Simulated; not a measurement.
Sn:
```
CELL_PARAMETERS angstrom
      3.28905     0.00000     0.00000
     -1.64452     2.84840     0.00000
      0.00000     0.00000     5.60139
ATOMIC_POSITIONS crystal
  Sn 0.33333 0.66667 0.75000
  Sn 0.66667 0.33333 0.25000
```

Relaxed with PBEsol. Special points in fractions of this cell's reciprocal vectors: Γ (0.000, 0.000, 0.000); M (0.500, 0.000, 0.000); K (0.333, 0.333, 0.000); A (0.000, 0.000, 0.500); L (0.500, 0.000, 0.500); H (0.333, 0.333, 0.500).

Problem. List the band energies nearest the Fermi level at these points for the unnamed program at the PBEsol level (PAW).

Solution. In eV from the Fermi level; about four levels below and three above (degenerate sets whole), none deeper than 8.9 eV; points with the same levels are listed once.

| k | below | above |
|---|---|---|
| Γ | -7.23 -4.85 | 6.51 6.51 7.32 |
| M | -5.92 -2.53 -1.78 -0.75 | 1.26 2.53 6.04 |
| K | -5.51 -5.51 -3.22 -0.49 -0.49 | 0.26 0.93 0.93 |
| A | – | 0.52 0.52 7.38 7.38 7.38 7.38 |
| L | -5.93 -5.93 -4.17 -4.17 | 3.70 3.70 3.83 3.83 |
| H | -2.86 -2.86 -1.98 -1.98 | 4.91 4.91 8.68 8.68 |

Space group P6_3/mmc (hcp (Mg type)). The start of the workflow was typed in or built on a structure type; neither database checked (COD, Materials Project) lists it. It is not the phase usual at ambient conditions (space group No. 141). Symmetry was held in the PBEsol relaxation; of distortions, only those at the zone centre were tested. Scalar-relativistic: spin–orbit coupling is off unless named, which matters more the heavier the elements.

Potentials: the earlier of the program's two PAW sets. The files were generated under PBE; for other functionals the program regenerates the frozen cores, and for LDA and PBEsol the local potential too.
